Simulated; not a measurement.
GaSe:
```xyz
16
Lattice="3.7127 0.0000 0.0000 -1.8563 3.2153 0.0000 0.0000 0.0000 31.3815" Properties=species:S:1:pos:R:3 pbc="T T T"
Ga     0.0000     2.1435     6.6614
Ga     1.8563     1.0718    22.3522
Ga     0.0000     0.0000    16.9330
Ga     0.0000     0.0000     1.2422
Ga     0.0000     2.1435     9.0654
Ga     1.8563     1.0718    24.7562
Ga     0.0000     0.0000    30.2199
Ga     0.0000     0.0000    14.5291
Se     0.0000     0.0000    21.1913
Se     0.0000     0.0000     5.5006
Se     1.8563     1.0718    29.0580
Se     0.0000     2.1435    13.3673
Se     1.8563     1.0718     2.4046
Se     0.0000     2.1435    18.0953
Se     0.0000     0.0000    10.2278
Se     0.0000     0.0000    25.9185
```

Relaxed with LDA.

Map the electron localisation function on the plane through (0.333, 0.667, 0.212) spanned by u = [0, 0, 1] and v = [1, -1, 0] in lattice vectors, from LDA (plane waves, PAW).

x is the fraction of u, y of v (the angle between them is 90°; rows are the nearest grid lines); atoms in the plane: Ga at (0.00, 0.00), Ga at (0.50, 0.33), Ga at (0.33, 0.67), Ga at (0.83, 0.67), Ga at (0.08, 0.00), Ga at (0.58, 0.33), Ga at (0.75, 0.67), Ga at (0.25, 0.67), Se at (0.46, 0.67), Se at (0.96, 0.67).
```
|+===:. @*-#  *+=@                    .:+|
|.==.:. @#=#  *++@                    .:.|
|.==.-- %@%#..*@@@ ::  .::    .....   --.|
|:==:=* *@@*::+@@# ++  .++.  .::::.  .*+:|
|+--=@@+.##-=+-*#.=%%  =%%*  ::=+::  +@@+|
|*..*@@# ==:=+:-+ #@%  +%@%  ::=+::. #@@*|
|#. *%%@ ::.==.:: %@#  *%%@  :.==.:. @@%#|
|#  *++@  :=-=::. @*=  *++@  :=-=::. @*=#|
|#  *=+@  :%-=+:. @*-  *=+@  :%-=+:. @*-#|
|*  *#%@  : == :. @%#  *%%@ .: == :: @%#*|
|*  +%@%  ::=+::. %@@..*@@% --:=+:-= #@%*|
|+  =%@#  ::=+-:. *@@::+@@* **-=+-+#.+@%+|
|:  :+*:  .:--:.  :**==-*#.+@@+::+@@* *+:|
|.  .--   ......   =-==:-= #@@#..*@@% --.|
|    ..            ::== :: @@##. *%%@  . |
|                  .:==-:. @*-#  *++@    |
|                  .:==.:. @#-#  *++@    |
|.  .    ..    ..  .:==.:. %@#*  *%%@   .|
|.::..  .==.  .==.  :=+::. #@%*  +%@%  ..|
|:-=::  :#*-  :*#-  :=+::  +%%+  =%%*  ::|
|:=+::. #@%+  +%@%  .:::.  .++:  .++.  ::|
|.==.:. %@%*  +%@@   ....   ::.  .::  .:.|
| == :. @#=#  *++@                    .: |
|+===:. @*-#  *+=@                    .:+|
```
Scale: ten equal steps from 0.008 (start of ' ') to 0.863 (end of '@'), in the order ' .:-=+*#%@'; x runs from 0.000 to 1.00, y from 0.000 (bottom) to 1.00 (top).

The density is the valence pseudo-density with augmentation charge, so density and ELF within about 1 Å of a nucleus are not all-electron values.

Space group P6_3mc. The workflow started from a Materials Project entry (that database holds measured and hypothetical structures alike); the Crystallography Open Database files this formula in space group No. 186, but the cells were not matched. It is not the phase usual at ambient conditions (space group No. 194). Symmetry was held in the LDA relaxation; whether a distortion lowers the energy is not shown. A crystal of weakly bound layers computed without a dispersion correction: the cell and the soft elastic constants depend strongly on that.

Potentials: the later of the program's two PAW sets.
